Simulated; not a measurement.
Input, command and steps of a relaxation.

```yaml
crystal:
  lattice:
    - [2.7257095489, 0.0, 0.0]
    - [0.0, 2.7257095489, 0.0]
    - [0.0, 0.0, 3.5726264445]
  atoms:
    - { symbol: Fe, position: [0.5, 0.5, 0.5] }
    - { symbol: Re, position: [0.0, 0.0, 0.0] }
basis:
  ecutwfc: 420
kpoints:
  mp_grid: { grid: [6, 6, 6] }
hamiltonian:
  xc: pbe
scf:
  occupations: { method: gaussian, width: 0.1 }
  lower_state_search: "off"
output:
  forces: true
  stress: true
  eigenvalues: true
relax:
  adjacent_minimum: "off"
  f_tol: 0.04
  max_steps: 70
  cell: { stress_tol: 0.4 }
```

```bash
dft run input.yaml --threads 1 --pin off --max-ram 2560MiB --backend cpu --events-out ev --progress --plain --runs-dir out
```

Method: DFT PBE, scalar-relativistic, plane waves, PAW.

Of 5 frames 5 are shown, positions in Å and forces in eV/Å; the SCF threshold varies from step to step. Steps run on the plane waves of an earlier cell, with a Pulay correction in the pressure. The basis is chosen afresh for the last frame, the zero of the energies, and at times for earlier ones too; energy and pressure step there, also at an unchanged geometry. Spin polarisation was left out; whether the Fe atoms would carry moments isn't shown by this run.

```xyz
2
Lattice="2.7257 0.0000 0.0000 0.0000 2.7257 0.0000 0.0000 0.0000 3.5726" Properties=species:S:1:pos:R:3:forces:R:3 pbc="T T T" step=1 free_energy_over_end_meV_per_atom=47.66 pressure_GPa=-15.05
Fe    1.3629    1.3629    1.7863    0.0000    0.0000    0.0000
Re    0.0000    0.0000    0.0000    0.0000    0.0000    0.0000
2
Lattice="2.5945 0.0000 0.0000 0.0000 2.5945 0.0000 0.0000 0.0000 3.6205" Properties=species:S:1:pos:R:3:forces:R:3 pbc="T T T" step=2 free_energy_over_end_meV_per_atom=18.04 pressure_GPa=12.35
Fe    1.2973    1.2973    1.8103    0.0000    0.0000    0.0000
Re    0.0000    0.0000    0.0000    0.0000    0.0000    0.0000
2
Lattice="2.6467 0.0000 0.0000 0.0000 2.6467 0.0000 0.0000 0.0000 3.6138" Properties=species:S:1:pos:R:3:forces:R:3 pbc="T T T" step=3 free_energy_over_end_meV_per_atom=-0.28 pressure_GPa=-1.27
Fe    1.3233    1.3233    1.8069    0.0000    0.0000    0.0000
Re    0.0000    0.0000    0.0000    0.0000    0.0000    0.0000
2
Lattice="2.6425 0.0000 0.0000 0.0000 2.6425 0.0000 0.0000 0.0000 3.6123" Properties=species:S:1:pos:R:3:forces:R:3 pbc="T T T" step=4 free_energy_over_end_meV_per_atom=-0.52 pressure_GPa=-0.11
Fe    1.3212    1.3212    1.8061    0.0000    0.0000    0.0000
Re    0.0000    0.0000    0.0000    0.0000    0.0000    0.0000
2
Lattice="2.6425 0.0000 0.0000 0.0000 2.6425 0.0000 0.0000 0.0000 3.6123" Properties=species:S:1:pos:R:3:forces:R:3 pbc="T T T" step=5 free_energy_over_end_meV_per_atom=0.00 pressure_GPa=-0.11
Fe    1.3212    1.3212    1.8061    0.0000    0.0000    0.0000
Re    0.0000    0.0000    0.0000    0.0000    0.0000    0.0000
```

The start puts this composition into another compound's structure type, which needn't suit it. At the end the space group is P4/mmm (tolerance 0.05 Å).

Time: 7.5 s on 1 thread of Intel(R) Xeon(R) Platinum 8488C (Sapphire Rapids) (shared host), peak memory 0.36 GiB.

The k mesh is coarse. Spin–orbit coupling is left out, which can shift energies with elements as heavy as these.